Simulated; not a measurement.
The relaxed structure here is a generated cell of Cd: the first start was made by placing the elements on the sites of a structure type, and the end was not matched to a known phase here, so it may be hypothetical. Known forms of Cd include space group No. 194.

The end point of a relaxation of Cd. Space group I4/mmm (No. 139), AFLOW prototype A_tI2_139_a (A_a). All values below come from r2SCAN (plane waves to 500 eV, PAW, scalar-relativistic).

```cif
data_Cd
_chemical_formula_sum 'Cd1'
_space_group_name_H-M_alt 'P 1'
_space_group_IT_number 1
_cell_length_a 3.12526
_cell_length_b 3.12526
_cell_length_c 3.12526
_cell_angle_alpha 102.549
_cell_angle_beta 102.549
_cell_angle_gamma 124.434
loop_
_space_group_symop_operation_xyz
  'x, y, z'
loop_
_atom_site_label
_atom_site_type_symbol
_atom_site_fract_x
_atom_site_fract_y
_atom_site_fract_z
_atom_site_occupancy
Cd1 Cd 0.00000 0.00000 0.00000 1
```

```yaml
volume_per_atom: 22.27 Å³
density: 8.38 g/cm³
band_gap: no gap (metallic)
Density of states at the Fermi level: about 0.29 states/eV/atom (0.05 eV Fermi–Dirac broadening, 20×20×20 k-mesh)
shortest_distances: Cd–Cd 2.91 Å
k-mesh: 20×20×20
```

No spin polarisation in the result.

The run could not lose the symmetry of its start, so the end can be a saddle point.

It was reached from a disturbed copy of a Pm-3m (No. 221) cell (simple cubic type), against which it lies -0.15 eV/atom.
